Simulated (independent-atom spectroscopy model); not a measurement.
## Angle-resolved photoemission from 0.55 nm Au on SrTiO₃

Model calculation of the angle-resolved photoelectron peak ratio of a uniform film on a substrate, with effective attenuation lengths from TPP-2M inelastic mean free paths (nominal band gaps) corrected for elastic scattering by the single-scattering albedo, Dirac-Hartree-Slater cross sections, magic-angle geometry in the dipole approximation. Angles are from the surface normal. Film Au (19.32 g/cm³) on SrTiO₃ (5.12 g/cm³), photon energy 1486.7 eV, peaks Au 4d5/2 (film) and O 1s (substrate).

Attenuation lengths: 1.03 nm for the film peak in the film, 0.897 nm for the substrate peak in the film and 1.58 nm in the substrate.

The ratio is R = R∞·[1 − exp(−d/(L_f cos θ))]/exp(−d/(L_s cos θ)), with L_f and L_s the first two lengths and R∞ = 3.088 the ratio of the bulk signals, which holds the third.

```
emission angle (°)  film/substrate ratio
                 0                  2.36
                10                  2.41
                20                  2.57
                30                  2.88
                40                  3.45
                45                  3.89
                50                  4.52
                55                  5.45
```
